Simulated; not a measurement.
## (001) slab of rocksalt CaSe, 8.8 Å thick as cut, bare faces

PAW, plane waves, no spin–orbit coupling unless named; atoms relaxed with PBEsol, the curve by HSE06. The curve holds the local part of the PAW potentials, so its shape inside matter depends on the files.

```
Se Ca
1.0
     2.93427    2.93427    0.00000
    -2.93427    2.93427    0.00000
     0.00000    0.00000   21.80281
Se Ca
4 4
Direct
  0.50397 0.49626 0.29574
  0.50383 0.49606 0.56576
  0.00391 0.99622 0.43377
  0.00391 0.99603 0.70378
  0.00402 0.99624 0.30225
  0.00388 0.99607 0.56842
  0.50406 0.49622 0.43113
  0.50402 0.49610 0.69727
```

Planar mean of the electrostatic potential energy along the normal, from the vacuum level:

(z (Å), v (eV)): (0.00, 0.00), (0.29, 0.00), (0.73, 0.00), (1.02, 0.00), (1.31, 0.00), (1.74, 0.00), (2.03, 0.00), (2.33, 0.00), (2.76, 0.00), (3.05, 0.00), (3.34, -0.01), (3.78, -0.03), (4.07, -0.07), (4.36, -0.15), (4.80, -0.49), (5.09, -1.06), (5.38, -2.28), (5.81, -6.92), (6.10, -10.40), (6.40, -12.94), (6.83, -12.40), (7.12, -8.87), (7.41, -4.48), (7.85, -1.91), (8.14, -1.99), (8.43, -3.43), (8.87, -9.36), (9.16, -12.61), (9.45, -13.54), (9.88, -10.34), (10.17, -6.46), (10.47, -3.01), (10.76, -1.68), (11.19, -2.18), (11.48, -4.62), (11.77, -8.62), (12.21, -13.07), (12.50, -13.37), (12.79, -11.11), (13.23, -4.91), (13.52, -2.45), (13.81, -1.80), (14.24, -3.19), (14.54, -6.71), (14.83, -11.04), (15.26, -13.42), (15.55, -11.78), (15.84, -8.59), (16.28, -3.33), (16.57, -1.51), (16.86, -0.70), (17.30, -0.22), (17.59, -0.10), (17.88, -0.05), (18.31, -0.02), (18.61, -0.01), (18.90, 0.00), (19.33, 0.00), (19.62, 0.00), (19.91, 0.00), (20.35, 0.00), (20.64, 0.00), (20.93, 0.00), (21.37, 0.00), (21.66, 0.00)

How far below the vacuum level do the top filled and the lowest empty level lie, by each functional?

PBEsol: 4.80 and 2.75 eV (gap 2.05 eV, a 6×6×1 mesh); HSE06: 5.31 and 2.21 eV (gap 3.11 eV, a 4×4×1 mesh); r²SCAN: 5.01 and 2.41 eV (gap 2.60 eV, a 4×4×1 mesh). Either level can be a surface state and not a band edge of the crystal.

Wall time of the runs with 8 atoms in the input: r2SCAN single point, 9.4 s; PBEsol relaxation, 9.7 s; HSE06 single point, 40 s. They ran on one NVIDIA H100 GPU, with 2 threads of AMD EPYC 7R13. Launch command: `dft run in.yaml --threads 2 --pin off --max-ram 30400MiB --runs-dir r --events-out ev --progress --plain --backend cuda --devices 0, --max-vram 18GiB`. Each time covers all that its run computed. The hosts were shared, and the program was a development build.
